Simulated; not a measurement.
Task: Each is relaxed and computed with plane-wave PAW r²SCAN. Which is the only metal?
A) SiC, CsCl type
B) Y2CI2, P-3m1 (Y on 2d, C on 1a, I on 2d)
C) HfSiO4, I4_1/amd (O on 16h, Si on 4b, Hf on 4a)
D) SiGe, Pmma (Si on 2e, Si on 2f, Ge on 2e, Ge on 2f)

Result: A, SiC, CsCl type. SiC: metal; HfSiO4: gap 6.00 eV (indirect); Y2CI2: gap 0.85 eV (indirect); SiGe: gap 0.55 eV (indirect). Constructed cells (a structure type filled with these elements, in neither database checked): SiC, CsCl type. Typed or built starts, not in the databases checked: SiGe, Pmma (Si on 2e, Si on 2f, Ge on 2e, Ge on 2f). Not the usual ambient phase: SiC, CsCl type. Standing as an ambient phase not checked: Y2CI2, P-3m1 (Y on 2d, C on 1a, I on 2d). Weakly bound layers, chains or molecules computed without a dispersion correction, so cells and soft constants are ill determined: Y2CI2, P-3m1 (Y on 2d, C on 1a, I on 2d). Unstable at this level: SiC, CsCl type. All cells were relaxed under the symmetry of their starts (and spin orders); stability against distortions was not tested throughout. Rows with no word on spin ran without spin polarisation. Scalar-relativistic: spin–orbit coupling is off unless named, which matters more the heavier the elements.

Potentials: the later of the program's two PAW sets.
